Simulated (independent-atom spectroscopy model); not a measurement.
# Angle-resolved photoemission from 6.7 nm SnO₂ on Si

Model calculation of the angle-resolved photoelectron peak ratio of a uniform film on a substrate, with effective attenuation lengths from TPP-2M inelastic mean free paths (nominal band gaps) corrected for elastic scattering by the single-scattering albedo, Dirac-Hartree-Slater cross sections, magic-angle geometry in the dipole approximation. Angles are from the surface normal. Film SnO₂ (6.51 g/cm³) on Si (2.33 g/cm³), photon energy 1486.7 eV, peaks Sn 3d5/2 (film) and Si 2s (substrate).

Attenuation lengths: 1.51 nm for the film peak in the film, 1.93 nm for the substrate peak in the film and 2.75 nm in the substrate.

The ratio is R = R∞·[1 − exp(−d/(L_f cos θ))]/exp(−d/(L_s cos θ)), with L_f and L_s the first two lengths and R∞ = 4.351 the ratio of the bulk signals, which holds the third.

```csv
emission angle (°),film/substrate ratio
0,139
10,147
20,174
30,240
```
